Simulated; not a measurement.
The relaxed structure here is a generated cell of CrCuO2: the first start was made by placing the elements on the sites of a structure type, and the end was not matched to a known phase here, so it may be hypothetical.

One stationary structure of CrCuO2. Space group Amm2 (No. 38). Method: PBEsol (plane waves to 420 eV, PAW, scalar-relativistic).

```xyz
4
Lattice="2.8358 0.0000 0.0000 0.0000 3.0194 2.9740 0.0000 -3.0194 2.9740" Properties=species:S:1:pos:R:3 pbc="T T T"
O      1.4179    -1.7932     3.4223
O      1.4179     1.7932     3.4223
Cr     0.0000     0.0000     0.4976
Cu     1.4179     0.0000     3.3809
```

```json
{
  "volume_per_atom": "12.73 Å³",
  "band_gap": "no gap: a half-metal at this level (one spin channel is gapped at the Fermi level)",
  "Density of states at the Fermi level": "about 0.46 states/eV/atom (0.05 eV Fermi–Dirac broadening, 16×11×11 k-mesh)",
  "magnetic_moment": "net 0.75 μB/atom, ferromagnetic",
  "shortest_distances": "Cu–O 1.79 Å; Cr–O 1.88 Å; O–O 2.45 Å; Cu–Cu 2.84 Å",
  "k-mesh": "16×11×11"
}
```

Spin state reached: ferromagnetic (net 0.75 μB/atom), from parallel starting moments; other spin orders were not run from this start. The d or f electrons are treated with no Hubbard U. A magnetic insulating state can be missed without it.

The run could not lose the symmetry of its start, so the end can be a saddle point.
